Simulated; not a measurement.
## Computed trigonal deformation path: hypothetical Ni (diamond)

hypothetical Ni (diamond)

```xyz
2
Lattice="0.0000 2.5035 2.5035 2.5035 0.0000 2.5035 2.5035 2.5035 0.0000" Properties=species:S:1:pos:R:3 pbc="T T T"
Ni     3.7552     3.7552     3.7552
Ni     2.5035     2.5035     2.5035
```

Trigonal deformation path: ratio = (stretch along [111]) / (stretch normal to [111]), with the cubic cell at 1. The volume and the fractional atomic positions are held. The atoms could lower the energy by moving, so these are clamped-ion values.

These are PBEsol (plane waves to 420 eV, PAW, scalar-relativistic) values and carry that method's errors. Energies are extrapolated to zero smearing. Compression counts positive. Left out: 8 of 17 points, with atoms too close for the PAW data. Meshes differ from point to point; differences under 0.01 eV/atom mean nothing. k meshes: 15×15×15, 16×16×16, 17×17×17. σ∥ − σ⊥ is the stress along the axis minus that across it. Ni was placed on the diamond prototype; in this space group it isn't among the measured cells at hand, so it is a hypothetical phase, unless it forms under other conditions; the measured ambient cells at hand have space group No. 225. Ni was relaxed with its symmetry unable to fall. Relaxed Ni ends ferromagnetic. Other magnetic orders were not checked, so this need not be the ground state. The zero of ΔE is the cubic cell at ratio 1.

```
ratio  ΔE (eV/atom)  P (GPa)  moment (μB/cell)  σ∥ − σ⊥ (GPa)
-----  ------------  -------  ----------------  -------------
0.840          0.19      5.4              1.62           38.1
0.897          0.07      2.0              1.61           20.7
0.954          0.01      0.4              1.59            7.8
1.000          0.00      0.0              1.58            0.0
1.011          0.00      0.0              1.58           -1.6
1.069          0.02      0.6              1.60           -8.2
1.126          0.05      2.0              1.64          -12.3
1.183          0.10      3.7              1.66          -14.9
1.240          0.15      5.7              1.69          -16.7
```

Summary:

- Starting structure (ratio 1) on this path: an energy minimum

(Under strain, the slope of the energy per volume gives the stress and its curvature an elastic modulus.)
